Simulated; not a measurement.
Calculated with an electronic-structure code: ZrGeSe, relaxation

Run with:

```bash
dft run input.yaml --threads 2 --pin off --max-ram 3584MiB --backend cpu --events-out ev --progress --plain --runs-dir out
```

Input:

```yaml
crystal:
  lattice:
    - [0.0, 3.760973, 0.0]
    - [3.760973, 0.0, 0.0]
    - [1.880486, 1.880486, -8.114837]
  atoms:
    - { symbol: Zr, position: [0.1344, 0.1344, 0.7312] }
    - { symbol: Zr, position: [0.8656, 0.8656, 0.2688] }
    - { symbol: Se, position: [0.3135, 0.3135, 0.373] }
    - { symbol: Se, position: [0.6865, 0.6865, 0.627] }
    - { symbol: Ge, position: [0.5, 0.0, 0.0] }
    - { symbol: Ge, position: [0.0, 0.5, 0.0] }
  symmetry: { tolerance: 0.0003 }
kpoints:
  mp_grid: { grid: [5, 5, 5], shift: [0, 0, 0] }
magnetization:
  noncollinear: true
  spin_orbit: true
scf:
  occupations: { method: gaussian, width: 0.0201 }
  lower_state_search: "off"
hamiltonian:
  pseudopotentials: { kind: paw_fr }
  xc: r2scan
basis:
  ecutwfc: 500
  fft_grid_basis: typed
relax:
  max_steps: 40
  cell: { p_target: 0.0 }
output:
  forces: true
  stress: true
  eigenvalues: true
  bader: true
  populations: true
  elf: true
  write_potential: true
  volumetric_format: npy
  dos:
    e_range: [-12, 8]
    de: 0.05
    projected: { site_lists: { Ge: [Ge], Se: [Se], Zr: [Zr] } }
    method: { smearing: { sigma: 0.1, scheme: gaussian } }
checkpoint:
  read: saved_state
```

Origin of the cell: a known structure type with other elements, at an estimated volume, so it need not be a known compound.

The saved state is a converged single point of the same cell.

Steps («new basis» is an SCF on plane waves selected anew at the same cell):

```json
{"step": "1", "ΔF (meV/atom)": "0.0", "max force component (eV/Å)": "0.695", "P (GPa)": "1.50", "volume (Å³)": "114.78", "SCF iterations": "7", "step was": "accepted"}
{"step": "2", "ΔF (meV/atom)": "20.1", "max force component (eV/Å)": "1.386", "P (GPa)": "-1.43", "volume (Å³)": "117.47", "SCF iterations": "8", "step was": "rejected"}
{"step": "3", "ΔF (meV/atom)": "-15.6", "max force component (eV/Å)": "0.105", "P (GPa)": "-0.32", "volume (Å³)": "116.46", "SCF iterations": "12", "step was": "accepted"}
{"step": "4", "ΔF (meV/atom)": "-15.9", "max force component (eV/Å)": "0.059", "P (GPa)": "0.22", "volume (Å³)": "115.93", "SCF iterations": "7", "step was": "accepted"}
{"step": "5", "ΔF (meV/atom)": "-16.1", "max force component (eV/Å)": "0.019", "P (GPa)": "-0.04", "volume (Å³)": "116.20", "SCF iterations": "6", "step was": "accepted"}
{"step": "6", "ΔF (meV/atom)": "-16.1", "max force component (eV/Å)": "0.007", "P (GPa)": "0.02", "volume (Å³)": "116.18", "SCF iterations": "6", "step was": "accepted"}
{"step": "7", "ΔF (meV/atom)": "-16.2", "max force component (eV/Å)": "0.001", "P (GPa)": "0.00", "volume (Å³)": "116.22", "SCF iterations": "6", "step was": "accepted"}
{"step": "8", "ΔF (meV/atom)": "-16.2", "max force component (eV/Å)": "0.001", "P (GPa)": "0.00", "volume (Å³)": "116.22", "SCF iterations": "6", "step was": "new basis"}
```

Before:

Space group I4/mmm (No. 139); the run's cell has a = 3.761 Å, b = 3.761 Å, c = 8.539 Å, α = 77.28°, β = 77.28°, γ = 90.00°. Shortest distances: Ge–Ge 2.66 Å, Se–Zr 2.79 Å, Ge–Zr 2.88 Å, Se–Se 3.36 Å, Ge–Se 3.56 Å.

After:

Space group I4/mmm (No. 139); the run's cell has a = 3.737 Å, b = 3.737 Å, c = 8.730 Å, α = 77.64°, β = 77.64°, γ = 90.00°. Shortest distances: Ge–Ge 2.64 Å, Se–Zr 2.82 Å, Ge–Zr 2.88 Å, Se–Se 3.31 Å.

```
CELL_PARAMETERS angstrom
0.00000 3.73739 0.00000
3.73739 0.00000 0.00000
1.86870 1.86870 -8.32014
ATOMIC_POSITIONS crystal
Zr 0.13139 0.13139 0.73721
Zr 0.86861 0.86861 0.26279
Se 0.30971 0.30971 0.38057
Se 0.69029 0.69029 0.61943
Ge 0.50000 0.00000 0.00000
Ge 0.00000 0.50000 0.00000
```

| Item | Value |
| --- | --- |
| Free energy lowered by | 16.2 meV/atom |
| Volume change | 1.25 % |
| Final pressure | 0.00 GPa |
| Relaxation steps listed | 8 |
| Formation energy (elements under the same functional, gases as molecules, uncorrected) | -1.107 eV/atom |
| Gap on the mesh | none (metal) |

Caveats: no moments, though an odd count or open d shells may carry them; the k mesh is coarse if the cell is a metal; the relaxation held the start's symmetry, so the end may be a saddle point.

Time: 10 min on 2 threads of Arm Neoverse V1 (shared host), peak memory 1.4 GiB, from a saved density.
